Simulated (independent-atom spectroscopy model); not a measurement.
## X-ray reflectivity of MgF₂ / Be / InSb / GaN

Calculated: specular X-ray reflectivity by Parratt recursion with Névot-Croce roughness and Henke factors; no beam divergence or background; θ is the grazing angle of incidence, not 2θ. Photon energy 8047.8 eV; layers from the top.

| layer | density (g/cm³) | thickness (nm) | roughness of its top (nm) |
| --- | --- | --- | --- |
| MgF₂ | 2.76 | 2.54 | 0.29 |
| Be | 1.79 | 3.48 | 0.85 |
| InSb | 5.22 | 2.77 | 0.28 |
| GaN | 6.15 | substrate | 0.71 |

```
θ (°)  log₁₀ R
  0.1    -0.01
 0.15    -0.01
  0.2    -0.02
 0.25    -0.05
  0.3    -0.11
 0.35    -0.97
  0.4    -1.91
 0.45    -2.09
  0.5    -2.12
 0.55    -2.18
  0.6    -2.26
 0.65    -2.37
  0.7    -2.47
 0.75    -2.57
  0.8    -2.68
 0.85    -2.81
  0.9    -2.95
 0.95    -3.13
    1    -3.37
 1.05    -3.69
  1.1    -4.18
 1.15    -5.19
  1.2    -5.19
 1.25    -4.39
  1.3    -4.06
 1.35    -3.90
  1.4    -3.83
 1.45    -3.82
  1.5    -3.87
 1.55    -3.96
  1.6    -4.11
 1.65    -4.30
  1.7    -4.57
 1.75    -4.95
  1.8    -5.55
 1.85    -6.58
  1.9    -5.76
 1.95    -5.27
    2    -5.02
 2.05    -4.88
  2.1    -4.80
 2.15    -4.78
  2.2    -4.80
 2.25    -4.85
  2.3    -4.94
 2.35    -5.07
  2.4    -5.26
 2.45    -5.52
  2.5    -5.90
 2.55    -6.55
```

The reflectivity stays below one half from 0.35° on. Away from its ends the grid shows 2 minima deeper than 0.02 in log₁₀ R, and log₁₀ R is -6.6 at 2.55°.
